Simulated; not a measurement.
BaCuTeF:
```cif
data_Ba2Cu2F2Te2
_chemical_formula_sum 'Ba2 Cu2 Te2 F2'
_space_group_name_H-M_alt 'P4/nmm :1'
_space_group_IT_number 129
_space_group_name_Hall 'P 4ab 2ab -1ab'
_cell_length_a 4.41957
_cell_length_b 4.41957
_cell_length_c 9.42636
_cell_angle_alpha 90.000
_cell_angle_beta 90.000
_cell_angle_gamma 90.000
loop_
_space_group_symop_operation_xyz
  'x, y, z'
  '-y+1/2, x+1/2, z'
  '-x, -y, z'
  'y+1/2, -x+1/2, z'
  'x+1/2, -y+1/2, -z'
  '-y, -x, -z'
  '-x+1/2, y+1/2, -z'
  'y, x, -z'
  '-x+1/2, -y+1/2, -z'
  'y, -x, -z'
  'x+1/2, y+1/2, -z'
  '-y, x, -z'
  '-x, y, z'
  'y+1/2, x+1/2, z'
  'x, -y, z'
  '-y+1/2, -x+1/2, z'
loop_
_atom_site_label
_atom_site_type_symbol
_atom_site_symmetry_multiplicity
_atom_site_Wyckoff_symbol
_atom_site_fract_x
_atom_site_fract_y
_atom_site_fract_z
_atom_site_occupancy
Ba1 Ba 2 c 0.50000 0.00000 0.34329 1
Cu1 Cu 2 a 0.00000 0.00000 0.00000 1
Te1 Te 2 c 0.00000 0.50000 0.15980 1
F1 F 2 b 0.50000 0.50000 0.50000 1
```

Relaxed at zero pressure with plane-wave PAW r²SCAN.

**Question.** The volume is raised by 3 % and shape and atoms relax at that volume. What pressure results, and how do the axes share the change?

**Answer.** -1.4 GPa; a 0.7 %, b 0.7 %, c 1.6 %; the energy rises by 3 meV/atom.

**Question.** The gap sampled on the k-mesh is 1.23 eV before. And after?

**Answer.** 1.27 eV.

**Question.** Give the new structure.

**Answer.** 
Space group P4/nmm, origin choice 1 (No. 129); a = 4.450 Å, b = 4.450 Å, c = 9.577 Å, α = 90.00°, β = 90.00°, γ = 90.00°

```tsv
atom	site	symmetry	x	y	z
Ba	2c	4mm	0.5000	0.0000	0.3445
Cu	2a	-4m2	0.0000	0.0000	0.0000
Te	2c	4mm	0.0000	0.5000	0.1582
F	2b	-4m2	0.5000	0.5000	0.5000
```

The phase is kept; no other phase was compared at this pressure.

The workflow started from a Materials Project entry (that database holds measured and hypothetical structures alike); the Crystallography Open Database copy checked does not list it. Whether it is the stable phase at ambient conditions was not checked. Symmetry was held in the r²SCAN relaxation; its stability against distortions is not shown here. The run is not spin-polarised. No Hubbard U is applied. Spin–orbit coupling is left out wherever it is not named.

Potentials: the later of the program's two PAW sets.
